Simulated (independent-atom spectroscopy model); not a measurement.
**X-ray reflectivity of Sc / HfN / WS₂ / Ni / InP**

Simulated: specular X-ray reflectivity by Parratt recursion with Névot-Croce roughness and Henke factors; no beam divergence or background; θ is the grazing angle of incidence, not 2θ. Photon energy 8047.8 eV; layers from the top.

```
layer  density (g/cm³)  thickness (nm)  roughness of its top (nm)
   Sc             2.85            11.7                       0.83
  HfN            13.67            1.82                       0.22
  WS₂             6.88            8.95                       0.56
   Ni             8.04            9.99                        0.6
  InP             4.81       substrate                       0.67
```

```
θ (°)  log₁₀ R
 0.08    -0.02
 0.11    -0.03
 0.14    -0.04
 0.17    -0.06
  0.2    -0.08
 0.23    -0.10
 0.26    -0.14
 0.29    -0.22
 0.32    -0.35
 0.35    -0.50
 0.38    -0.77
 0.41    -2.16
 0.44    -0.93
 0.47    -0.82
  0.5    -1.04
 0.53    -1.45
 0.56    -1.66
 0.59    -1.66
 0.62    -1.75
 0.65    -1.93
 0.68    -2.16
 0.71    -2.31
 0.74    -2.14
 0.77    -1.90
  0.8    -1.80
 0.83    -1.85
 0.86    -2.03
 0.89    -2.27
 0.92    -2.45
 0.95    -2.49
 0.98    -2.48
 1.01    -2.48
 1.04    -2.54
 1.07    -2.64
  1.1    -2.74
 1.13    -2.73
 1.16    -2.65
 1.19    -2.61
 1.22    -2.64
 1.25    -2.76
```

The reflectivity stays below one half from 0.32° on. Away from its ends the grid shows 3 minima deeper than 0.02 in log₁₀ R, and log₁₀ R is -2.8 at 1.25°.
